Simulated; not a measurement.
Be₂Ru (cubic Laves (MgCu2 type)), relaxed and computed with several functionals (plane waves, PAW).

```json
[
 {"functional": "r²SCAN", "a (Å)": "___", "ΔH_f (eV/atom)": "___", "B₀ by P(V) fit (GPa)": "___"},
 {"functional": "PBEsol", "a (Å)": "6.074", "ΔH_f (eV/atom)": "-0.33", "B₀ by P(V) fit (GPa)": "220"},
 {"functional": "PBE", "a (Å)": "6.122", "ΔH_f (eV/atom)": "-0.34", "B₀ by P(V) fit (GPa)": "208"}
]
```

Problem. Some entries are withheld; supply them.

Solution. 
- r²SCAN, a (Å): 6.099
- r²SCAN, ΔH_f (eV/atom): -0.36
- r²SCAN, B₀ by P(V) fit (GPa): 219

Constructed cells (a structure type filled with these elements, in neither database checked): Be2Ru, cubic Laves (MgCu2 type). All cells were relaxed under the symmetry of their starts (and spin orders); stability against distortions was not tested throughout. Named crystals with no word on spin ran without spin polarisation. Scalar-relativistic: spin–orbit coupling is off unless named, which matters more the heavier the elements.

Potentials: the earlier of the program's two PAW sets. The files were generated under PBE; for other functionals the program regenerates the frozen cores, and for LDA and PBEsol the local potential too.

The program is a plane-wave DFT code.

Formation energies count from the lowest solids of the elements computed at the same level, not from gases.
